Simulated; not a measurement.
# LaTlS2: rattling a relaxed structure

The structure comes from a generated guess, relaxed at this level; another structure or a mixture of phases may lie lower.

The calculation used DFT PBE, scalar-relativistic, plane waves, PAW. Cutoff 420 eV; k points 6×6×4 on the computed 4-atom cell (Γ-centred); Gaussian smearing, width 0.02 eV; no spin polarisation.

The cell below (4 atoms, space group P-3m1 (No. 164)) is relaxed within its symmetry.

```
La Tl S
1.0
     4.27202    0.00000    0.00000
    -2.13601    3.69967    0.00000
     0.00000    0.00000    7.61342
La Tl S
1 1 2
Direct
  0.00000 0.00000 0.00000
  0.00000 0.00000 0.50000
  0.33333 0.66667 0.20327
  0.66667 0.33333 0.79673
```

For the test a repeat of it with 8 atoms (edges 4.27, 7.40, 7.61 Å) was strained at random (σ = 1.5 % a component), the atoms were moved at random (σ = 0.05 Å), and all was relaxed again on a coarse 4×2×2 mesh (in the run’s order of axes) with 0.10 eV smearing, with no symmetry imposed.

These runs have no spin–orbit coupling, which can matter for Tl.

Question: Does it come back?

Answer: It returns, within 1 meV/atom of the unmoved cell on that mesh and with the same symmetry when read at 0.1 Å (P1 at 0.01 Å, so small strains and shifts remain). So it is stable against the distortions that fit this cell and that this random move excites. Modes that don't fit the cell aren't tested.

Wall-clock times, where recorded: PBE single point (8 atoms), 5.1 s; PBE cell relaxation (2 runs, 4 to 8 atoms), 13 to 34 s each. They ran on one thread of Intel Xeon at 2.3 GHz. Launch command: `dft run input.yaml --threads 1 --pin off --max-ram 2560MiB --backend cpu --events-out ev --progress --plain --runs-dir out`. This isn't a like-for-like benchmark. The hosts were shared with other jobs. The program was a development build.
